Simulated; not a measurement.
## LiOs: settings compared

Run with:

```bash
dft run input.yaml --threads 1 --pin off --max-ram 2560MiB --backend cpu --events-out ev --progress --plain --runs-dir out
```

input.yaml:

```yaml
crystal:
  lattice:
    - [2.07954584, 1.20062371, 1.72023997]
    - [-2.07954584, 1.20062371, 1.72023997]
    - [0.0, -2.40125637, 1.72023997]
  atoms:
    - { symbol: Os, position: [0.0, 0.0, 0.0] }
    - { symbol: Li, position: [0.5, 0.5, 0.5] }
  symmetry: { tolerance: 0.0003 }
kpoints:
  mp_grid: { grid: [6, 6, 6], shift: [0, 0, 0] }
magnetization:
  spin_polarized: false
scf:
  occupations: { method: fermi_dirac, width: 0.0175 }
hamiltonian:
  pseudopotentials: { kind: paw }
  xc: r2scan
basis:
  ecutwfc: 500
output:
  forces: true
  stress: true
  eigenvalues: true
  write_density: true
  write_potential: true
  elf: true
  volumetric_format: npy
relax:
  max_steps: 40
  cell: {}
```

Origin of the cell: a known structure type with other elements, at an estimated volume, so it need not be a known compound.

Output of this run (shortened):

```
Warning: crystal.lattice misses the space group found at crystal.symmetry.tolerance 3.0e-4 in a digit that the deck types, which is why this is a warning: making the lattice exact moves one o […]
Pseudopotentials: kind: paw
Pseudopotential: Os, paw, valence charge 16, recommended cutoff 500 eV (meta_gga), Os.paw
Pseudopotential: Li, paw, valence charge 3, recommended cutoff 500 eV (meta_gga), Li.paw
Functional definition: r2SCAN
  exchange = r2scan_x(k0 = k0, k1 = k1, a1 = a1)
  correlation = r2scan_c
Crystal: 2 atoms, lattice volume = 25.770 Å³
Basis set: ecut = 500 eV, 643 PW (Γ), exchange–correlation on 96×96×96 points (64 copies of the dense FFT grid, shifted against one another)
Bands: 14, of which v1, the nominal top of the filled ones, is band 10 counted from 1 (9 counted from 0)
Symmetry: 12 space group operations
[… 7 lines left out …]
Initial density: superposition of atomic densities (neutral atoms: chi_scale 0, normalization atom), corrected by the library's trained network
Functional: x = r2scan, c = r2scan; τ floored in thin density (d = 2e-4 eV/Å³)
SCF iter   1: F=—  HF=-11600.784955 eV  Δρ=1.24e-2  dr2=3.64e-2  dr2_τ=2.05e-2
SCF iter   2: F=—  HF=-11600.813181 eV  Δρ=6.00e-3  dr2=8.13e-3  dr2_τ=8.81e-4  defer=8
SCF iter   3: F=—  HF=-11600.812706 eV  Δρ=6.84e-4  dr2=6.35e-5  dr2_τ=1.73e-5  defer=8
SCF iter   4: F=—  HF=-11600.812776 eV  Δρ=2.37e-4  dr2=1.57e-5  dr2_τ=1.95e-6  defer=8
SCF iter   5: F=—  HF=-11600.812780 eV  Δρ=4.60e-5  dr2=2.46e-7  dr2_τ=8.27e-8  defer=8
SCF iter   6: F=-11600.812780 eV  HF=-11600.812780 eV  Δρ=1.19e-5  dr2=2.28e-8  dr2_τ=3.66e-9
relax step   1: F+E_penalty+E_count = -11600.812780 eV  Δ(F+E_penalty+E_count) = +0.000e0 eV  max|allowed force component| = 0.0 eV/Å  Δτ_max = 0.0000 Å  P = -11.745 GPa  Ω = 25.770 Å³  (6 SC […]
relax step   2: F+E_penalty+E_count = -11600.886891 eV  Δ(F+E_penalty+E_count) = -7.411e-2 eV  max|allowed force component| = 0.0 eV/Å  Δτ_max = 0.0000 Å  P = +5.963 GPa  Ω = 22.844 Å³  energ […]
relax step   3: F+E_penalty+E_count = -11600.900130 eV  Δ(F+E_penalty+E_count) = -1.324e-2 eV  max|allowed force component| = 0.0 eV/Å  Δτ_max = 0.0000 Å  P = -0.868 GPa  Ω = 23.749 Å³  energ […]
relax step   4: F+E_penalty+E_count = -11600.900555 eV  Δ(F+E_penalty+E_count) = -4.253e-4 eV  max|allowed force component| = 0.0 eV/Å  Δτ_max = 0.0000 Å  P = -0.045 GPa  Ω = 23.629 Å³  energ […]
relax step   5: F+E_penalty+E_count = -11600.900565 eV  Δ(F+E_penalty+E_count) = -9.911e-6 eV  max|allowed force component| = 0.0 eV/Å  Δτ_max = 0.0000 Å  P = +0.009 GPa  Ω = 23.622 Å³  energ […]
relax step   6: F+E_penalty+E_count = -11600.899686 eV  Δ(F+E_penalty+E_count) = +8.786e-4 eV  max|allowed force component| = 0.0 eV/Å  Δτ_max = 0.0000 Å  P = -0.014 GPa  Ω = 23.622 Å³  stress off target by 5.99e-2 GPa […]
relax step   7: F+E_penalty+E_count = -11600.899689 eV  Δ(F+E_penalty+E_count) = -2.940e-6 eV  max|allowed force component| = 0.0 eV/Å  Δτ_max = 0.0000 Å  P = +0.006 GPa  Ω = 23.619 Å³  energ […]
relax step   8: F+E_penalty+E_count = -11600.899698 eV  Δ(F+E_penalty+E_count) = -8.670e-6 eV  max|allowed force component| = 0.0 eV/Å  Δτ_max = 0.0000 Å  P = +0.006 GPa  Ω = 23.619 Å³  stress off target by 7.12e-3 GPa […]
SCF 8 converged in 4 iterations: F = -11600.899698 eV  dr2 = 4.28e-12
basis re-selected at this cell: Δ(F+E_penalty+E_count) = -8.670e-6 eV, ΔP = +0.000 GPa vs the last step (what re-selecting the basis moved, of the pressure what is left beyond the Pulay corre […]
SCF converged after 4 iterations
Free energy (F): -11600.899698 eV
Harris-Foulkes:  -11600.899698 eV  (|F-HF|=1.09e-11)
Internal energy: -11600.895897 eV  (E = F + TS)
E sigma→0 (E₀):  -11600.897797 eV
Entropy (-TS):   -0.003801 eV (-1.901 meV/atom)
Fermi energy:    16.049759 eV
--- Per-component energies (eV) ---
  E_band       = -262.896106
  E_kinetic    = 588.708845
  E_local      = -1227.365050  (includes V_loc(G=0)·N_el)
  E_nonlocal   = -33.681713
  E_hartree    = 475.701668
  E_xc         = -262.835685
  E_vxc        = -328.696668  (∫ρ·V_xc dr)
  E_paw        = -9061.074397  (= ΣΔE_a)
  E_vpaw       = -232.885870  (= ΣTr[D̂ρ^β])
  E_aug_tail   = -0.000218  (compensation charges beyond the density's cutoff)
  E_vtau       = 19.621255  (kinetic-family band-sum trace: ∫τ·v_τ [+ j·A + Jᵃ·Aᵃ] dr)
  E_ewald      = -2079.964333
  E_core_change = -0.385013  (= ΣΔE_core)
  E_smearing   = -0.003801  (= −TS)
  Σ components = -11600.899698   (vs F -11600.899698, Δ=0.00e0)
--- Forces (eV/Å), atoms counted from 1 ---
  atom   1  Os    -0.000000     0.000000     0.000000
  atom   2  Li    -0.000000    -0.000000    -0.000000
  max |Σ_I F_I| component: 0.0 eV/Å
--- Stress (GPa, compression-positive) ---
        0.007122      -0.000000      -0.000000
       -0.000000       0.007122       0.000000
       -0.000000       0.000000       0.002572
  P = ⅓ Tr σ = 0.0056 GPa (0.056 kbar)
--- Relaxed structure (6 steps of the walk, 6 accepted, 2 SCFs on fresh bases) ---
  F+E_penalty+E_count = -11600.899698 eV   max|allowed force component| = 0.0 eV/Å   (the final SCF, on the basis selected at the relaxed cell)
  cell:  # Å, volume = 23.6187 Å³
    - [2.028770, 1.171310, 1.656534]
    - [-2.028770, 1.171310, 1.656534]
    - [0.0, -2.342624, 1.656531]
  atoms:
    - { symbol: Os, position: [0.0, 0.0, 0.0] }
    - { symbol: Li, position: [0.5, 0.5, 0.5] }
```

The same input was run again with these changes:

1. `basis.ecutwfc` 500 → "550 eV"
2. `crystal.symmetry` { tolerance: 0.0003 } → { detect: false }
3. `scf.algorithm` default → density_mixing; `kpoints.mp_grid.grid` [6, 6, 6] → [4, 4, 4]
4. `hamiltonian.hubbard` default → { sites: [{ species: Li, l: f, u_eff: 30.0 }] }; `scf.max_iter` default → 80

| run | end | SCF iterations | volume (Å³/atom) | max force component (eV/Å) | moment (μB) | ΔE(σ→0) (meV/atom) |
| --- | --- | --- | --- | --- | --- | --- |
| base | converged | 44 | 11.81 | 0.000 | – | 0 |
| 1 | converged | 33 | 11.81 | 0.000 | – | -0.65 |
| 2 | converged | 30 | 11.81 | 0.000 | – | 0.00 |
| 3 | converged | 35 | 11.72 | 0.000 | – | -194.53 |
| 4 | input refused | 0 | – | – | – | – |

Energies are compared only where functional, datasets, charge and starting cell are the same.

Not properties of the system: run 3 (too coarse or loose: `kpoints.mp_grid.grid` = [4, 4, 4]).

Caveats of the base run: no moments, though an odd count or open d shells may carry them; no spin-orbit coupling, though heavy elements are present; the k mesh is coarse if the cell is a metal; the relaxation held the start's symmetry, so the end may be a saddle point.

Run 2: the displaced walk ended near the symmetry of the start; the program displaced the start to leave a saddle point.

The base run took 15 s on 1 thread of Arm Neoverse V2, with other jobs on the host, peak memory 0.35 GiB, from the program's own first density.
